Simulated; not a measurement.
ZrO$_{2}$:
```
CELL_PARAMETERS angstrom
      7.64587     0.00000     0.00000
      0.00000     3.42486     0.00000
      0.00000     0.00000     5.39379
ATOMIC_POSITIONS crystal
  Zr 0.83016 0.25000 0.14321
  Zr 0.16984 0.75000 0.85679
  Zr 0.66984 0.75000 0.64321
  Zr 0.33016 0.25000 0.35679
  O  0.10997 0.25000 0.10888
  O  0.89003 0.75000 0.89112
  O  0.39003 0.75000 0.60888
  O  0.60997 0.25000 0.39112
  O  0.35725 0.75000 0.13058
  O  0.64275 0.25000 0.86942
  O  0.14275 0.25000 0.63058
  O  0.85725 0.75000 0.36942
```

Relaxed with PBEsol. Special points in fractions of this cell's reciprocal vectors: Γ (0.000, 0.000, 0.000); X (0.500, 0.000, 0.000); S (0.500, 0.500, 0.000); Y (0.000, 0.500, 0.000); Z (0.000, 0.000, 0.500); U (0.500, 0.000, 0.500); R (0.500, 0.500, 0.500); T (0.000, 0.500, 0.500).

### Question
List the band energies nearest the valence-band maximum at these points for PBEsol (plane waves, PAW).

### Answer
In eV from the valence-band maximum; about four levels below and three above (degenerate sets whole), none deeper than 8.9 eV; points with the same levels are listed once.

| k | below | above |
|---|---|---|
| Γ | -0.59 -0.59 -0.56 -0.54 -0.26 | 4.14 4.57 4.63 |
| X | -0.62 -0.62 -0.41 -0.41 | 4.53 4.53 4.72 4.72 |
| S | -0.42 -0.42 -0.42 -0.42 | 4.86 4.86 4.86 4.86 |
| Y | -0.42 -0.42 -0.10 -0.10 | 4.63 4.63 4.93 4.93 |
| Z | -0.52 -0.52 -0.44 -0.44 | 4.50 4.50 4.98 4.98 |
| U | -0.58 -0.58 -0.37 -0.37 | 4.87 4.87 4.89 4.89 |
| R | -0.42 -0.42 -0.42 -0.42 | 4.71 4.71 4.71 4.71 |
| T | -0.67 -0.67 -0.36 -0.36 | 4.37 4.37 5.06 5.06 |

Space group Pnma. The first step of the workflow began from a Materials Project structure, measured or hypothetical; the Crystallography Open Database copy checked does not list it. It is not the phase usual at ambient conditions (space group No. 14). The PBEsol relaxation kept the symmetry of its start; its stability against distortions is not shown here. No spin polarisation was allowed. Spin–orbit coupling is left out wherever it is not named.

Potentials: the later of the program's two PAW sets.
